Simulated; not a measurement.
# Molecular dynamics: MgAlSe4Br2F5

The command:

```bash
dft run input.yaml --threads 2 --pin off --max-ram 2560MiB --backend cpu --events-out ev --progress --plain --runs-dir out
```

input.yaml:

```yaml
crystal:
  lattice:
    - [3.866725, 0.022861, -0.050453]
    - [0.860395, -4.457378, -0.029576]
    - [-0.185671, 0.057293, 14.016758]
  atoms:
    - { symbol: Se, position: [0.200402, 0.372647, 0.088761] }
    - { symbol: Se, position: [0.704494, 0.930817, 0.085929] }
    - { symbol: Se, position: [0.208914, 0.908127, 0.464718] }
    - { symbol: Se, position: [0.651627, 0.379769, 0.310242] }
    - { symbol: Br, position: [0.158209, 0.927256, 0.241866] }
    - { symbol: Br, position: [0.69032, 0.40931, 0.52439] }
    - { symbol: Mg, position: [0.040189, 0.161291, 0.753473] }
    - { symbol: Al, position: [0.807195, 0.737723, 0.935652] }
    - { symbol: F, position: [0.234444, 0.850604, 0.693568] }
    - { symbol: F, position: [0.92697, 0.467798, 0.854099] }
    - { symbol: F, position: [0.269325, 0.74775, 0.939169] }
    - { symbol: F, position: [0.496892, 0.363279, 0.71203] }
    - { symbol: F, position: [0.65045, 0.006624, 0.840504] }
kpoints:
  mp_grid: { grid: [4, 3, 1] }
magnetization:
  spin_polarized: false
scf:
  occupations: { method: fermi_dirac, width: 0.05 }
  max_iter: 50
hamiltonian:
  pseudopotentials: { kind: paw }
  xc: pbe
basis:
  ecutwfc: 420
md:
  timestep: 1.0
  n_steps: 8
  ensemble: nve
  temperature: 100.0
  initial_velocities: maxwell_boltzmann
  seed: 670504
total_charge: 10
```

Origin of the cell: two films stacked, so it need not be a known compound.

Output (shortened):

```
SCF iter   1: F=—  HF=-34109.866205 eV  Δρ=2.62e-1  dr2=8.99e2  defer=12
SCF iter   2: F=—  HF=-34940.744906 eV  Δρ=8.51e-1  dr2=1.60e4  defer=62  recentre
SCF iter   3: F=—  HF=-34031.574473 eV  Δρ=2.05e-1  dr2=5.21e2  defer=15
SCF iter   4: F=—  HF=-34061.555971 eV  Δρ=3.99e-1  dr2=1.11e3  defer=40
SCF iter   5: F=—  HF=-34004.610650 eV  Δρ=2.82e-1  dr2=4.19e2  defer=20
[… 18 lines left out …]
SCF iter  24: F=—  HF=-33984.135393 eV  Δρ=2.93e-5  dr2=1.46e-6  defer=11
SCF iter  25: F=—  HF=-33984.135393 eV  Δρ=1.63e-5  dr2=5.94e-7  defer=11
SCF iter  26: F=—  HF=-33984.135393 eV  Δρ=1.19e-5  dr2=2.03e-7  defer=11
SCF iter  27: F=—  HF=-33984.135393 eV  Δρ=9.39e-6  dr2=1.44e-7
SCF iter  28: F=-33984.135393 eV  HF=-33984.135393 eV  Δρ=2.04e-6  dr2=1.02e-8
md step     0: t =     0.00 fs  T =   100.0 K  F+E_penalty+E_count = -33984.135393 eV  E_kin = 0.155112 eV  conserved = -33983.980281 eV  (28 SCF iters)
md step     1: t =     1.00 fs  T =   131.1 K  F+E_penalty+E_count = -33984.183799 eV  E_kin = 0.203301 eV  conserved = -33983.980498 eV  (12 SCF iters)
md step     2: t =     2.00 fs  T =   188.0 K  F+E_penalty+E_count = -33984.272386 eV  E_kin = 0.291550 eV  conserved = -33983.980836 eV  (12 SCF iters)
md step     3: t =     3.00 fs  T =   267.3 K  F+E_penalty+E_count = -33984.395781 eV  E_kin = 0.414546 eV  conserved = -33983.981236 eV  (13 SCF iters)
md step     4: t =     4.00 fs  T =   364.8 K  F+E_penalty+E_count = -33984.547541 eV  E_kin = 0.565904 eV  conserved = -33983.981636 eV  (13 SCF iters)
md step     5: t =     5.00 fs  T =   476.5 K  F+E_penalty+E_count = -33984.721053 eV  E_kin = 0.739062 eV  conserved = -33983.981990 eV  (13 SCF iters)
md step     6: t =     6.00 fs  T =   598.3 K  F+E_penalty+E_count = -33984.910270 eV  E_kin = 0.927998 eV  conserved = -33983.982272 eV  (13 SCF iters)
md step     7: t =     7.00 fs  T =   727.0 K  F+E_penalty+E_count = -33985.110154 eV  E_kin = 1.127682 eV  conserved = -33983.982472 eV  (13 SCF iters)
md step     8: t =     8.00 fs  T =   860.2 K  F+E_penalty+E_count = -33985.316830 eV  E_kin = 1.334231 eV  conserved = -33983.982599 eV  (13 SCF iters)
SCF 9 converged in 13 iterations: F = -33985.316830 eV  dr2 = 5.55e-8
NSCF: frozen V_eff on 7 k-points
the band table was solved once a step of the walk had ended and its energy, with any forces and stress, was formed, with the checks that follow a solve (1967 applications of the Hamiltonian). They found nothing against the state; […]
SCF converged after 13 iterations
[… 29 lines left out …]
  atom   7  Mg    -0.075681    -0.975407     0.622264
  atom   8  Al    -1.144439    -1.304570    -3.482093
  atom   9  F      1.390260     2.709959    -1.441583
  atom  10  F     -0.088820     2.259712    -1.181380
  atom  11  F      0.934199     0.457213     1.628263
  atom  12  F     -0.464722    -1.280275    -1.019836
  atom  13  F     -0.091181    -0.692085    -0.282751
  max |Σ_I F_I| component: 3.49e-4 eV/Å
--- MD trajectory: 8 steps, t = 0.0 → 8.0 fs ---
  final state: T = 860.2 K   F+E_penalty+E_count = -33985.316830 eV   E_kin = 1.334231 eV
  conserved energy: peak-to-peak 2.318e-3 eV (1.783e-4 eV/atom) over 8.0 fs
```

The calculation finished and met its thresholds.

The input was spoiled on purpose: a charge that the system can't hold.

The run took 39 s on 2 threads of Intel(R) Xeon(R) 6975P-C (Granite Rapids), with other jobs on the host, peak memory 0.6 GiB, from the program's own first density.
